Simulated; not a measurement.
Values for one crystal, relaxed and computed with DFT-PBEsol with PAW potentials; other levels are named.

```yaml
volume_per_atom: 14.69 Å³
electronic_character: metallic (no gap)
Elastic constants (relaxed ions, GPa): C11 = 373, C12 = 386, C44 = 185
Pressure derivative B′: 4.5
Bulk modulus (Birch–Murnaghan fit): 380 GPa
mechanical_stability: unstable (C has a negative eigenvalue)
Density of states at the Fermi level: 1.0 states/eV per atom (mean over ±0.08 eV)
```

**Question.** Which of these materials gives this?
(A) Re, bcc (W type)
(B) Na, bcc (W type)
(C) Rb, dhcp (α-La type)
(D) La, dhcp (α-La type)

**Answer.** A, Re, bcc (W type)

Space group Im-3m (bcc (W type)). The start of the workflow was typed in or built on a structure type; the Crystallography Open Database copy checked does not list it. It is not the phase usual at ambient conditions (space group No. 194). The cell was relaxed with PBEsol under the symmetry of its start. No spin polarisation was allowed. As this level gives no gap, shear constants depend on the k-mesh and smearing (Fermi–Dirac, 0.1 eV here). Scalar-relativistic: spin–orbit coupling is off unless named, which matters more the heavier the elements.

Potentials: the earlier of the program's two PAW sets. The files were generated under PBE; for other functionals the program regenerates the frozen cores, and for LDA and PBEsol the local potential too.
